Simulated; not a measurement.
Task: Monolayer TaP$_{4}$Si$_{2}$ (MA2Z4 (prismatic core, outer Z over the empty site)-type, P-6m2 in the vacuum cell, 7 atoms) is relaxed with DFT-PBE with PAW potentials. What in-plane lattice and thickness result?

Result: a = 3.540 Å; 9.40 Å between the outermost nuclei.

Electronic character: metallic. Work function: 5.29 eV. Gap with spin–orbit coupling: none.

The layer was typed in or built on a layer type; whether it exists free-standing was not checked. The PBE relaxation kept the symmetry of its start; its stability against distortions is not shown here. The workflow began spin-polarised and lost its moments. The cell computed holds only one Ta atom, so no antiferromagnetic order was within reach. Scalar-relativistic: spin–orbit coupling is off unless named, which matters more the heavier the elements.

Potentials: the later of the program's two PAW sets.
